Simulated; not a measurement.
Data:

AlN:
Space group Fm-3m (No. 225); a = 4.071 Å, b = 4.071 Å, c = 4.071 Å, α = 90.00°, β = 90.00°, γ = 90.00°

| atom | site | symmetry | x | y | z |
|---|---|---|---|---|---|
| Al | 4a | m-3m | 0.0000 | 0.0000 | 0.0000 |
| N | 4b | m-3m | 0.5000 | 0.5000 | 0.5000 |
(The calculation used a cell of 2 atoms; values per cell refer to that cell.)

This is the PBE-relaxed structure.

Problem. All from PBE in a plane-wave PAW code, unless another level is named. Estimate the vibrational entropy at 300 K.

Solution. 11.0 J/(K·mol of atoms).

Problem. What about the Hill bulk and shear moduli?

Solution. 252 and 215 GPa.

Problem. And the elastic constants (relaxed ions, GPa)?

Solution. C11 = 422, C12 = 167, C44 = 305.

Problem. Next, the highest zone-centre frequency (without LO–TO term)?

Solution. 440 cm^-1.

This is a known high-pressure phase of the composition, computed here at zero pressure and temperature. Symmetry was held in the PBE relaxation; phonons on a q-mesh show no instability. The volume moved by -32 % from the start of the relaxation.

Potentials: the later of the program's two PAW sets.
